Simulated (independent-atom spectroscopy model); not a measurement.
Model calculation of the angle-resolved photoelectron peak ratio of a uniform film on a substrate, with effective attenuation lengths from TPP-2M inelastic mean free paths (nominal band gaps) corrected for elastic scattering by the single-scattering albedo, Dirac-Hartree-Slater cross sections, magic-angle geometry in the dipole approximation. Angles are from the surface normal. Film Ta (16.42 g/cm³) on Si (2.33 g/cm³), photon energy 5414.7 eV, peaks Ta 3d5/2 (film) and Si 1s (substrate).

Attenuation lengths: 3.72 nm for the film peak in the film, 3.63 nm for the substrate peak in the film and 6.42 nm in the substrate.

Q: The model is R = R∞·[1 − exp(−d/(L_f cos θ))]/exp(−d/(L_s cos θ)), with L_f and L_s the lengths of the film and substrate peaks in the film, and R∞ = 2.196 the ratio of the two bulk signals. How thick is the film?

```
emission angle (°)  film/substrate ratio
                 0                 0.211
                10                 0.214
                20                 0.225
                30                 0.245
                40                 0.279
                45                 0.304
                50                 0.337
                55                 0.381
```

A: d = 0.34 nm. At normal emission 1 − exp(−d/L_f) = 0.0873 and exp(−d/L_s) = 0.910, which gives R ≈ 0.211.
